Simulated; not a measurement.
Input file for the program:

Input:
```yaml
crystal:
  lattice:
    - [0.0, 2.55294, 2.55294]
    - [2.55294, 0.0, 2.55294]
    - [2.55294, 2.55294, 0.0]
  atoms:
    - { symbol: As, position: [0.0, 0.0, 0.0] }
    - { symbol: Ga, position: [0.5, 0.5, 0.5] }
kpoints:
  mp_grid: { grid: [8, 8, 8] }
hamiltonian:
  xc: r2scan
  pseudopotentials: { paw: { folder: ./paw }, kind: paw }
scf:
  occupations: { method: gaussian, width: 0.05 }
relax:
  f_tol: 0.02
  max_steps: 150
  cell: {}
output: { eigenvalues: true }
```

Output (shortened):

```
Pseudopotential: As, paw, valence charge 15
Pseudopotential: Ga, paw, valence charge 13
Functional definition: r2SCAN
Crystal: 2 atoms, lattice volume = 33.278 Å³
Basis set: ecut = 500 eV, 869 PW (Γ), exchange–correlation on 108×108×108 points (64 copies of the dense FFT grid, shifted against one another)
Bands: 18, of which v1, the nominal top of the filled ones, is band 14 counted from 1 (13 counted from 0)
Symmetry: 48 space group operations
Space group: Fm-3m (ITA 225), of the structure as read, at distance tolerance 3.2e-5 Å
k-points: 29 of 512
iter 1 solved again at ethr=8.79e-4 eV; its pass at ethr=3.10e-3 eV (dr2=2.46e-1 eV) is discarded
SCF iter   1: F=—  HF=-8654.639472 eV  |F-HF|=—  |Δ(HF+E_count)|=         —  Δρ=4.61e-2  dr2=2.46e-1  dr2_τ=4.62e-3  ethr=8.79e-4  ⟨swp⟩=1.0  Hψ=3109  notcnv=0
preconditioner: auto → Kerker (q_TF=auto, 2.651 Å⁻¹)
SCF iter   2: F=—  HF=-8654.737455 eV  |F-HF|=—  |Δ(HF+E_count)|=   9.80e-2  Δρ=2.66e-2  dr2=9.20e-2  dr2_τ=6.37e-4  ethr=8.78e-4  ⟨swp⟩=2.9  Hψ=873  notcnv=0
SCF iter   3: F=—  HF=-8654.752378 eV  |F-HF|=—  |Δ(HF+E_count)|=   1.49e-2  Δρ=5.82e-3  dr2=7.54e-3  dr2_τ=1.29e-4  ethr=3.29e-4  ⟨swp⟩=2.4  Hψ=932  notcnv=0
SCF iter   4: F=—  HF=-8654.746021 eV  |F-HF|=—  |Δ(HF+E_count)|=   6.36e-3  Δρ=2.50e-3  dr2=1.35e-3  dr2_τ=2.17e-5  ethr=2.69e-5  ⟨swp⟩=2.3  Hψ=1029  notcnv=0
SCF iter   5: F=—  HF=-8654.747195 eV  |F-HF|=—  |Δ(HF+E_count)|=   1.17e-3  Δρ=8.95e-4  dr2=2.37e-4  dr2_τ=2.08e-6  ethr=4.83e-6  ⟨swp⟩=2.0  Hψ=839  notcnv=0
SCF iter   6: F=—  HF=-8654.747190 eV  |F-HF|=—  |Δ(HF+E_count)|=   4.34e-6  Δρ=3.64e-4  dr2=4.92e-5  dr2_τ=5.75e-7  ethr=8.45e-7  ⟨swp⟩=2.0  Hψ=909  notcnv=0
SCF iter   7: F=—  HF=-8654.747200 eV  |F-HF|=—  |Δ(HF+E_count)|=   9.66e-6  Δρ=1.28e-4  dr2=6.06e-6  dr2_τ=5.13e-8  ethr=1.76e-7  ⟨swp⟩=3.0  Hψ=927  notcnv=0
SCF iter   8: F=—  HF=-8654.747204 eV  |F-HF|=—  |Δ(HF+E_count)|=   3.51e-6  Δρ=3.61e-5  dr2=5.59e-7  dr2_τ=5.05e-9  ethr=2.16e-8  ⟨swp⟩=2.0  Hψ=925  notcnv=0
SCF iter   9: F=-8654.747204 eV  HF=-8654.747204 eV  |F-HF|=4.19e-9  |Δ(HF+E_count)|=   1.03e-7  Δρ=8.06e-6  dr2=1.28e-8  dr2_τ=1.37e-10  ethr=3.57e-10  ⟨swp⟩=5.2  Hψ=2411  notcnv=0
SCF 1 converged in 9 iterations: F = -8654.747204 eV  dr2 = 1.28e-8
relax step   1: F+E_penalty+E_count = -8654.74720354 eV  Δ(F+E_penalty+E_count) = +0.000e0 eV  max|allowed force component| = 0.0 eV/Å  Δτ_max = 0.0000 Å  P = +14.318 GPa  Ω = 33.278 Å³  (9 SCF iters, dr2 threshold 1.00e-7 eV, accepted)
Crystal: 2 atoms, lattice volume = 37.678 Å³
Basis set: ecut = 500 eV, 941 PW (Γ), exchange–correlation on 108×108×108 points (64 copies of the dense FFT grid, shifted against one another)
iter 1 solved again at ethr=3.26e-5 eV; its pass at ethr=3.10e-3 eV (dr2=9.13e-3 eV) is discarded
SCF iter   1: F=—  HF=-8654.760424 eV  |F-HF|=—  |Δ(HF+E_count)|=         —  Δρ=4.45e-3  dr2=9.17e-3  dr2_τ=2.85e-2  ethr=3.26e-5  ⟨swp⟩=2.0  Hψ=3747  notcnv=0
preconditioner: auto → Kerker (q_TF=auto, 2.597 Å⁻¹)
SCF iter   2: F=—  HF=-8654.925580 eV  |F-HF|=—  |Δ(HF+E_count)|=   1.65e-1  Δρ=3.79e-3  dr2=4.63e-3  dr2_τ=5.96e-5  ethr=3.26e-5  ⟨swp⟩=3.0  Hψ=1003  notcnv=0
SCF iter   3: F=—  HF=-8654.925319 eV  |F-HF|=—  |Δ(HF+E_count)|=   2.61e-4  Δρ=2.43e-3  dr2=1.95e-3  dr2_τ=1.19e-5  ethr=1.65e-5  ⟨swp⟩=1.7  Hψ=581  notcnv=0
SCF iter   4: F=—  HF=-8654.925592 eV  |F-HF|=—  |Δ(HF+E_count)|=   2.73e-4  Δρ=7.78e-4  dr2=2.42e-4  dr2_τ=3.38e-6  ethr=6.98e-6  ⟨swp⟩=2.7  Hψ=958  notcnv=0
SCF iter   5: F=—  HF=-8654.925592 eV  |F-HF|=—  |Δ(HF+E_count)|=   3.91e-7  Δρ=3.71e-4  dr2=4.49e-5  dr2_τ=3.86e-7  ethr=8.66e-7  ⟨swp⟩=2.0  Hψ=928  notcnv=0
SCF iter   6: F=—  HF=-8654.925601 eV  |F-HF|=—  |Δ(HF+E_count)|=   9.19e-6  Δρ=1.41e-4  dr2=6.76e-6  dr2_τ=5.27e-8  ethr=1.60e-7  ⟨swp⟩=3.0  Hψ=931  notcnv=0
SCF iter   7: F=—  HF=-8654.925600 eV  |F-HF|=—  |Δ(HF+E_count)|=   1.31e-6  Δρ=7.69e-5  dr2=3.03e-6  dr2_τ=9.80e-9  ethr=2.41e-8  ⟨swp⟩=2.0  Hψ=812  notcnv=0
SCF iter   8: F=—  HF=-8654.925600 eV  |F-HF|=—  |Δ(HF+E_count)|=   3.29e-8  Δρ=3.61e-5  dr2=7.08e-7  dr2_τ=3.97e-9  ethr=1.08e-8  ⟨swp⟩=2.3  Hψ=696  notcnv=0
SCF iter   9: F=-8654.925600 eV  HF=-8654.925600 eV  |F-HF|=6.72e-8  |Δ(HF+E_count)|=   6.50e-8  Δρ=1.69e-5  dr2=1.40e-7  dr2_τ=8.79e-10  ethr=7.14e-10  ⟨swp⟩=5.8  Hψ=2541  notcnv=0
SCF 2 converged in 9 iterations: F = -8654.925600 eV  dr2 = 1.40e-7
relax step   2: F+E_penalty+E_count = -8654.92559954 eV  Δ(F+E_penalty+E_count) = -1.784e-1 eV  max|allowed force component| = 0.0 eV/Å  Δτ_max = 0.0000 Å  P = +0.297 GPa  Ω = 37.678 Å³  energy of the carried Pulay correction = -1.396e-3 eV  (9 SCF iters, dr2 …
Crystal: 2 atoms, lattice volume = 37.784 Å³
iter 1 solved again at ethr=1.71e-8 eV; its pass at ethr=3.10e-3 eV (dr2=4.80e-6 eV) is discarded
SCF iter   1: F=—  HF=-8654.925611 eV  |F-HF|=—  |Δ(HF+E_count)|=         —  Δρ=9.74e-5  dr2=4.76e-6  dr2_τ=1.27e-5  ethr=1.71e-8  ⟨swp⟩=3.5  Hψ=3291  notcnv=0
preconditioner: auto → Kerker (q_TF=auto, 2.595 Å⁻¹)
SCF iter   2: F=—  HF=-8654.925686 eV  |F-HF|=—  |Δ(HF+E_count)|=   7.52e-5  Δρ=7.66e-5  dr2=1.78e-6  dr2_τ=2.61e-8  ethr=1.70e-8  ⟨swp⟩=2.2  Hψ=794  notcnv=0
SCF iter   3: F=—  HF=-8654.925686 eV  |F-HF|=—  |Δ(HF+E_count)|=   8.72e-8  Δρ=5.31e-5  dr2=8.69e-7  dr2_τ=5.11e-9  ethr=6.35e-9  ⟨swp⟩=2.0  Hψ=774  notcnv=0
SCF iter   4: F=-8654.925686 eV  HF=-8654.925686 eV  |F-HF|=5.33e-8  |Δ(HF+E_count)|=   1.49e-7  Δρ=1.81e-5  dr2=6.89e-8  dr2_τ=1.79e-9  ethr=7.14e-10  ⟨swp⟩=3.5  Hψ=2262  notcnv=0
SCF 3 converged in 4 iterations: F = -8654.925686 eV  dr2 = 6.89e-8
relax step   3: F+E_penalty+E_count = -8654.92568624 eV  Δ(F+E_penalty+E_count) = -8.671e-5 eV  max|allowed force component| = 0.0 eV/Å  Δτ_max = 0.0000 Å  P = +0.061 GPa  Ω = 37.784 Å³  energy of the carried Pulay correction = -1.427e-3 eV  (4 SCF iters, dr2 …
Crystal: 2 atoms, lattice volume = 37.812 Å³
iter 1 solved again at ethr=1.26e-9 eV; its pass at ethr=3.10e-3 eV (dr2=3.53e-7 eV) is discarded
SCF iter   1: F=—  HF=-8654.925678 eV  |F-HF|=—  |Δ(HF+E_count)|=         —  Δρ=2.64e-5  dr2=3.17e-7  dr2_τ=8.82e-7  ethr=1.26e-9  ⟨swp⟩=3.6  Hψ=3315  notcnv=0
preconditioner: auto → Kerker (q_TF=auto, 2.595 Å⁻¹)
SCF iter   2: F=—  HF=-8654.925683 eV  |F-HF|=—  |Δ(HF+E_count)|=   5.34e-6  Δρ=2.41e-5  dr2=2.28e-7  dr2_τ=1.99e-9  ethr=1.13e-9  ⟨swp⟩=2.4  Hψ=885  notcnv=0
SCF iter   3: F=—  HF=-8654.925683 eV  |F-HF|=—  |Δ(HF+E_count)|=   1.42e-8  Δρ=1.43e-5  dr2=8.59e-8  dr2_τ=5.52e-10  ethr=8.16e-10  ⟨swp⟩=1.6  Hψ=681  notcnv=0
SCF iter   4: F=—  HF=-8654.925683 eV  |F-HF|=—  |Δ(HF+E_count)|=   2.87e-8  Δρ=7.06e-6  dr2=1.35e-8  dr2_τ=1.72e-10  ethr=3.07e-10  ⟨swp⟩=2.2  Hψ=840  notcnv=0
SCF iter   5: F=-8654.925683 eV  HF=-8654.925683 eV  |F-HF|=2.00e-10  |Δ(HF+E_count)|=   1.09e-8  Δρ=2.29e-6  dr2=1.33e-9  dr2_τ=9.15e-12  ethr=3.31e-11  ⟨swp⟩=5.0  Hψ=2132  notcnv=0
SCF 4 converged in 5 iterations: F = -8654.925683 eV  dr2 = 1.33e-9
relax step   4: F+E_penalty+E_count = -8654.92568343 eV  Δ(F+E_penalty+E_count) = +2.814e-6 eV  max|allowed force component| = 0.0 eV/Å  Δτ_max = 0.0000 Å  P = +0.001 GPa  Ω = 37.812 Å³  energy of the carried Pulay correction = -1.435e-3 eV  (5 SCF iters, dr2 …
Crystal: 2 atoms, lattice volume = 37.812 Å³
Basis set: ecut = 500 eV, 941 PW (Γ), exchange–correlation on 120×120×120 points (64 copies of the dense FFT grid, shifted against one another)
iter 1 solved again at ethr=9.15e-8 eV; its pass at ethr=3.10e-3 eV (dr2=2.56e-5 eV) is discarded
SCF iter   1: F=—  HF=-8654.927437 eV  |F-HF|=—  |Δ(HF+E_count)|=         —  Δρ=3.12e-4  dr2=6.42e-6  dr2_τ=2.41e-6  ethr=9.15e-8  ⟨swp⟩=2.9  Hψ=3531  notcnv=0
preconditioner: auto → Kerker (q_TF=auto, 2.595 Å⁻¹)
SCF iter   2: F=—  HF=-8654.927548 eV  |F-HF|=—  |Δ(HF+E_count)|=   1.12e-4  Δρ=2.13e-4  dr2=5.64e-6  dr2_τ=9.50e-7  ethr=2.29e-8  ⟨swp⟩=2.0  Hψ=783  notcnv=0
SCF iter   3: F=—  HF=-8654.927586 eV  |F-HF|=—  |Δ(HF+E_count)|=   3.75e-5  Δρ=3.82e-5  dr2=1.98e-7  dr2_τ=3.82e-8  ethr=2.02e-8  ⟨swp⟩=2.0  Hψ=754  notcnv=0
SCF iter   4: F=—  HF=-8654.927586 eV  |F-HF|=—  |Δ(HF+E_count)|=   5.99e-7  Δρ=1.33e-5  dr2=3.34e-8  dr2_τ=4.90e-9  ethr=7.08e-10  ⟨swp⟩=2.0  Hψ=783  notcnv=0
SCF iter   5: F=—  HF=-8654.927587 eV  |F-HF|=—  |Δ(HF+E_count)|=   2.47e-7  Δρ=5.63e-6  dr2=5.15e-9  dr2_τ=1.09e-10  ethr=1.19e-10  ⟨swp⟩=2.0  Hψ=929  notcnv=0
SCF iter   6: F=—  HF=-8654.927587 eV  |F-HF|=—  |Δ(HF+E_count)|=   2.23e-9  Δρ=2.79e-6  dr2=1.54e-9  dr2_τ=1.58e-10  ethr=1.84e-11  ⟨swp⟩=2.0  Hψ=928  notcnv=0
SCF iter   7: F=—  HF=-8654.927587 eV  |F-HF|=—  |Δ(HF+E_count)|=   5.73e-9  Δρ=6.62e-7  dr2=2.42e-10  dr2_τ=4.29e-12  ethr=5.48e-12  ⟨swp⟩=2.0  Hψ=913  notcnv=0
SCF iter   8: F=—  HF=-8654.927587 eV  |F-HF|=—  |Δ(HF+E_count)|=  4.73e-11  Δρ=2.54e-7  dr2=2.64e-11  dr2_τ=7.07e-13  ethr=1.00e-12  ⟨swp⟩=2.0  Hψ=923  notcnv=0
SCF iter   9: F=-8654.927587 eV  HF=-8654.927587 eV  |F-HF|=1.82e-12  |Δ(HF+E_count)|=  2.55e-11  Δρ=3.71e-8  dr2=4.25e-13  dr2_τ=5.56e-15  ethr=1.00e-12  ⟨swp⟩=5.0  Hψ=1928  notcnv=0
SCF 5 converged in 9 iterations: F = -8654.927587 eV  dr2 = 4.25e-13
relax step   5: F+E_penalty+E_count = -8654.92758661 eV  Δ(F+E_penalty+E_count) = -1.903e-3 eV  max|allowed force component| = 0.0 eV/Å  Δτ_max = 0.0000 Å  P = +0.030 GPa  Ω = 37.812 Å³  stress off target by 2.99e-2 GPa  SCF on the basis re-selected at this …
basis re-selected at this cell: Δ(F+E_penalty+E_count) = -1.903e-3 eV, ΔP = +0.029 GPa vs the last step
the relaxation is at rest under the 48 symmetry operations that the run kept from its start: a minimum is not shown …
SCF converged after 9 iterations
Free energy (F): -8654.927587 eV
Harris-Foulkes:  -8654.927587 eV  (|F-HF|=1.82e-12)
Internal energy: -8654.924707 eV  (E = F + TS)
E sigma→0 (E₀):  -8654.926147 eV
Entropy (-TS):   -0.002880 eV (-1.440 meV/atom)
Fermi energy:    10.204893 eV
--- Per-component energies (eV) ---
  E_band       = -272.426330
  E_kinetic    = 208.296411
  E_local      = -3090.233946  (includes V_loc(G=0)·N_el)
  E_nonlocal   = -485.701557
  E_hartree    = 1882.634926
  E_xc         = -123.514423
  E_vxc        = -135.908724  (∫ρ·V_xc dr)
  E_paw        = -4028.908760  (= ΣΔE_a)
  E_vpaw       = -541.310087  (= ΣTr[D̂ρ^β])
  E_aug_tail   = 0.000049  (compensation charges beyond the density's cutoff)
  E_vtau       = 7.161660  (kinetic-family band-sum trace: ∫τ·v_τ [+ j·A + Jᵃ·Aᵃ] dr)
  E_ewald      = -3015.386946
  E_core_change = -2.110460  (= ΣΔE_core)
  E_smearing   = -0.002880  (= −TS)
  E_closure    = 0.000000  (closes the sum)
  Σ components = -8654.927587   (vs F -8654.927587, Δ=0.00e0)
  [band-id]    e_kinetic+e_local+e_nonlocal+2·e_hartree+e_vxc+e_vpaw+e_augmentation_tail+e_vtau = -272.426342   (vs E_band -272.426330, Δ=-1.17e-5)
--- Forces (eV/Å), atoms counted from 1 ---
  atom   1  As     0.00000000     0.00000000     0.00000000
  atom   2  Ga     0.00000000     0.00000000     0.00000000
  max |Σ_I F_I| component: 0.0 eV/Å
--- Stress (GPa, compression-positive) ---
        0.029871       0.000000       0.000000
        0.000000       0.029871       0.000000
        0.000000       0.000000       0.029871
  P = ⅓ Tr σ = 0.0299 GPa (0.299 kbar)
--- Band table (eV; the first three rows and the last of 29) ---
  k-point 0: bands = ["-25.8866", "-25.8866", "-25.8762", "-25.8762", "-25.8762", "-5.1324", "-5.1324", "-5.1077", "-5.1077", "-5.1077", "-3.7205", "10.1772", "10.1772", "10.1772", "10.8264", "18.0254", "18.0254", "18.0254"]
  k-point 1: bands = ["-25.8866", "-25.8866", "-25.8761", "-25.8759", "-25.8759", "-5.1372", "-5.1372", "-5.1085", "-5.1036", "-5.1036", "-3.4952", "7.9498", "10.1668", "10.1668", "12.5117", "16.9878", "16.9878", "17.1767"]
  k-point 2: bands = ["-25.8865", "-25.8865", "-25.8757", "-25.8751", "-25.8751", "-5.1507", "-5.1507", "-5.1114", "-5.0919", "-5.0919", "-2.8401", "5.4077", "10.1928", "10.1928", "13.3505", "15.1862", "15.1862", "16.1848"]
  k-point 28: bands = ["-25.8877", "-25.8854", "-25.8748", "-25.8748", "-25.8720", "-5.2852", "-5.1430", "-5.0980", "-5.0980", "-5.0580", "-0.0745", "4.2605", "5.5130", "5.5130", "12.8391", "14.6960", "18.4761", "18.4761"]
--- Relaxed structure (4 steps of the walk, 4 accepted, 1 SCFs on fresh bases) ---
  F+E_penalty+E_count = -8654.92758661 eV   max|allowed force component| = 0.0 eV/Å   (the final SCF, on the basis selected at the relaxed cell)
  cell:  # Å, volume = 37.8118 Å³
    - [0.0, 2.663988306155536, 2.663988306155536]
    - [2.663988306155536, 0.0, 2.663988306155536]
    - [2.663988306155536, 2.663988306155536, 0.0]
  atoms:
    - { symbol: As, position: [0.0, 0.0, 0.0] }
    - { symbol: Ga, position: [0.5, 0.5, 0.5] }
```

Cost: roughly 28 core-seconds on shared cores.

The start of the workflow was typed in or built on a structure type; neither database checked (COD, Materials Project) lists it. It is not the phase usual at ambient conditions (space group No. 216). The cell was relaxed with r²SCAN under the symmetry of its start; its stability against distortions is not shown here. Spin–orbit coupling is left out wherever it is not named.

Potentials: the earlier of the program's two PAW sets. The files were generated under PBE; for other functionals the program regenerates the frozen cores, and for LDA and PBEsol the local potential too.

The program is a plane-wave DFT code.
